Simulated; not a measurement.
Given:

Ca2RuO4:
```yaml
crystal:
  lattice:
    - [6.23671, -2.63948, 0.00000]
    - [6.23671, 2.63948, 0.00000]
    - [0.00000, 0.00000, 5.28076]
  atoms:
    - { symbol: Ca, position: [0.65314, 0.65314, 0.00000] }
    - { symbol: Ca, position: [0.34686, 0.34686, 0.00000] }
    - { symbol: Ca, position: [0.84686, 0.84686, 0.50000] }
    - { symbol: Ca, position: [0.15314, 0.15314, 0.50000] }
    - { symbol: Ru, position: [0.00000, 0.00000, 0.00000] }
    - { symbol: Ru, position: [0.50000, 0.50000, 0.50000] }
    - { symbol: O, position: [0.33463, 0.33463, 0.50000] }
    - { symbol: O, position: [0.66537, 0.66537, 0.50000] }
    - { symbol: O, position: [0.16537, 0.16537, 0.00000] }
    - { symbol: O, position: [0.83463, 0.83463, 0.00000] }
    - { symbol: O, position: [0.18315, 0.81685, 0.68341] }
    - { symbol: O, position: [0.81685, 0.18315, 0.31659] }
    - { symbol: O, position: [0.31685, 0.68315, 0.18341] }
    - { symbol: O, position: [0.68315, 0.31685, 0.81659] }
```
The run is spin-polarised, in the one order tried: ferromagnetic.

This is the r²SCAN-relaxed structure.

### Question
All from r²SCAN in a plane-wave PAW code, unless another level is named. Predict the Bader charges.

### Answer
Ca +1.59, Ru +1.83, O -1.36 to -1.14 e.

Space group Cmce. The workflow started from a Materials Project entry (that database holds measured and hypothetical structures alike); the Crystallography Open Database copy checked does not list it. COD files the formula under space group No. 61, so this cell is another polymorph or a model. Whether it is the stable phase at ambient conditions was not checked. The r²SCAN relaxation kept the symmetry of its start; its stability against distortions is not shown here. Magnetic state: ferromagnetic, the only order run, not a proven ground state. Other orbital occupations within this spin state were not tried. No Hubbard U is applied.

Potentials: the later of the program's two PAW sets.
